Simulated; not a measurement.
Input and command of a plane-wave DFT calculation:

```yaml
crystal:
  lattice:
    - [-3.2858222264, 3.2858222264, 2.8231796406]
    - [3.2858222264, -3.2858222264, 2.8231796406]
    - [3.2858222264, 3.2858222264, -2.8231796406]
  atoms:
    - { symbol: Cd, position: [0.25, 0.25, 0.0] }
    - { symbol: Cd, position: [0.75, 0.75, 0.0] }
    - { symbol: Sn, position: [0.6661601449, 0.1661601449, 0.8323202897] }
    - { symbol: Sn, position: [0.1661601449, 0.3338398551, 0.5] }
    - { symbol: Sn, position: [0.3338398551, 0.8338398551, 0.1676797103] }
    - { symbol: Sn, position: [0.8338398551, 0.6661601449, 0.5] }
basis:
  ecutwfc: 420
kpoints:
  mp_grid: { grid: [6, 6, 6] }
hamiltonian:
  xc: pbe
scf:
  occupations: { method: gaussian, width: 0.1 }
output:
  forces: true
  stress: true
  eigenvalues: true
relax:
  adjacent_minimum: "off"
  f_tol: 0.05
  max_steps: 60
  cell: { stress_tol: 0.5 }
```

```bash
dft run input.yaml --threads 1 --pin off --max-ram 2560MiB --backend cpu --events-out ev --progress --plain --runs-dir out
```

Processor: Intel(R) Xeon(R) Platinum 8488C (Sapphire Rapids), 1 thread, on a host shared with other jobs.

Problem. How long does it run, and how much memory does it take?

Solution. About 58 s on 1 thread of Intel(R) Xeon(R) Platinum 8488C (Sapphire Rapids) (shared host), peak memory 0.6 GiB. It solves 58 bands at 30 k points (the mesh reduced by the symmetry that the task leaves, which can be less than the crystal's) with about 3115 plane waves (on the last cell), in 34 SCF iterations over 6 ionic steps.
